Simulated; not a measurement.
A starting guess for K:

```
CELL_PARAMETERS angstrom
     -2.61500     2.61500     2.61500
      2.61500    -2.61500     2.61500
      2.61500     2.61500    -2.61500
ATOMIC_POSITIONS crystal
  K  0.00000 0.00000 0.00000
```

What pressure does PBE in a plane-wave PAW code find here?

0.1 GPa.

Cell and atoms are relaxed under the start's symmetry. What changes?

The volume grows by 2.8 % and the energy changes by -1 meV/atom; space group Im-3m. Structure at the end of this first relaxation, on a coarse k-mesh:
```
CELL_PARAMETERS angstrom
     -2.63947     2.63947     2.63947
      2.63947    -2.63947     2.63947
      2.63947     2.63947    -2.63947
ATOMIC_POSITIONS crystal
  K  0.00000 0.00000 0.00000
```

The PBE relaxation kept the symmetry of its start.

Potentials: the later of the program's two PAW sets.
